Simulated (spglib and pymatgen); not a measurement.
# GaAsO$_{4}$ structure problem

Space group P3₁21 (No. 152); a = b = 4.986 Å, c = 11.463 Å, α = β = 90.00°, γ = 120.00°

```tsv
atom	site	symmetry	x	y	z
Ga	3a	.2.	0.5515	0.5515	0.0000
As	3b	.2.	0.5533	0.5533	0.5000
O	6c	1	0.2990	0.3952	0.1290
O	6c	1	0.0754	0.6793	0.2843
```

Question: Which lines does a powder of this crystal give with Cu Kα radiation (λ = 1.54184 Å)?

Answer: Simulated powder pattern, Cu Kα, λ = 1.54184 Å (kinematic, ideal powder, no thermal factors, no anomalous dispersion; the 30 strongest lines at most, above 1 %, up to 2θ = 90°):

```tsv
2θ (°)	d (Å)	I/Imax (%)	hkl
20.57	4.318	19	(1 0 -1 0)
25.83	3.449	100	(0 1 -1 2)+(1 0 -1 2)
36.03	2.493	11	(1 1 -2 0)
37.67	2.388	22	(1 0 -1 4)+(0 1 -1 4)
39.42	2.286	13	(1 1 -2 2)
41.84	2.159	18	(2 0 -2 0)
44.86	2.020	2.5	(0 2 -2 2)+(2 0 -2 2)
47.60	1.910	5.3	(0006)
48.39	1.881	11	(1 1 -2 4)
52.37	1.747	2.4	(0 1 -1 6)+(1 0 -1 6)
53.11	1.724	6.8	(2 0 -2 4)+(0 2 -2 4)
56.38	1.632	2.3	(2 1 -3 0)
58.83	1.570	16	(2 1 -3 2)+(1 2 -3 2)
61.11	1.516	4.9	(1 1 -2 6)
65.21	1.431	9.4	(2 0 -2 6)+(0 2 -2 6)
65.86	1.418	12	(1 2 -3 4)+(2 1 -3 4)
67.04	1.396	8.8	(0 3 -3 2)+(3 0 -3 2)
69.07	1.360	6.7	(0 1 -1 8)+(1 0 -1 8)
73.65	1.286	5.4	(3 0 -3 4)+(0 3 -3 4)
76.41	1.246	1.1	(2 2 -4 0)
76.72	1.242	2.8	(1 1 -2 8)
76.82	1.241	3.6	(2 1 -3 6)+(1 2 -3 6)
78.53	1.218	2.4	(2 2 -4 2)
80.14	1.198	5.5	(3 1 -4 0)
82.24	1.172	1.0	(1 3 -4 2)+(3 1 -4 2)
84.82	1.143	1.4	(2 2 -4 4)
88.19	1.108	2.3	(1 0 -1 10)+(0 1 -1 10)
88.48	1.105	2.6	(1 3 -4 4)+(3 1 -4 4)
```

Coordinates from mp-3996 of the Materials Project (computed, not measured). Analysis: spglib and pymatgen, 0.01 Å.
